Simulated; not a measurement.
Si₃N₄ in space group I-43d (No. 220; N on 16c, Si on 12b) at seven volumes, PBEsol in a plane-wave PAW code, atoms relaxed at each in a fixed cubic cell. One row is withheld.

```json
[
 {"V (Å³/atom)": "8.740", "P (GPa)": "28.54"},
 {"V (Å³/atom)": "9.028", "P (GPa)": "17.87"},
 {"V (Å³/atom)": "9.316", "P (GPa)": "8.37"},
 {"V (Å³/atom)": "9.604", "P (GPa)": "0.00"},
 {"V (Å³/atom)": "9.892", "P (GPa)": "-7.31"},
 {"V (Å³/atom)": "10.181", "P (GPa)": "?"},
 {"V (Å³/atom)": "10.469", "P (GPa)": "-19.17"}
]
```

### Question
Fit the shown pressures and predict the withheld one.

### Answer
Third-order Birch–Murnaghan: P = (3/2)B₀(x^(7/2) − x^(5/2))[1 + (3/4)(B′ − 4)(x − 1)] with x = (V₀/V)^(2/3). Least squares on the six rows gives V₀ = 9.605 Å³/atom, B₀ = 258.4 GPa, B′ = 3.39. At V = 10.181, x = 0.9619 and P = -13.63 GPa. The run itself gave -13.66 GPa.

The workflow started from an entry of the Crystallography Open Database (COD), which files this formula under 4 space groups. It is not the phase usual at ambient conditions (space group No. 176). The PBEsol relaxation kept the symmetry of its start; whether a distortion lowers the energy is not shown.

Potentials: the earlier of the program's two PAW sets. The files were generated under PBE; for other functionals the program regenerates the frozen cores, and for LDA and PBEsol the local potential too.
